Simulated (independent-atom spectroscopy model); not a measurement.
## YZnGe: ion backscattering

Material: YZnGe, density 6.243 g/cm³ (from a DFT-relaxed cell). Simulated ion backscattering from a thin film (Rutherford cross sections with L'Ecuyer screening, mean atomic weights, no energy loss or resonances); ideal resolution, and atoms about as light as the ion give no peak.

Conditions: 1 MeV ⁴He ions, scattering angle 170°.

```tsv
energy (keV)	assignment	relative intensity	kinematic factor	cross section (b/sr)
784	Zn	59.2	0.7840	4.66
803	Ge	67.4	0.8033	5.30
836	Y	100.0	0.8362	7.87
```

Task: How do the shares of the listed intensity compare with the atomic fractions?

Result: Y: 44.1 % of the intensity, 33.3 % of the atoms; Ge: 29.7 % of the intensity, 33.3 % of the atoms; Zn: 26.1 % of the intensity, 33.3 % of the atoms. The Rutherford cross section grows roughly as Z².
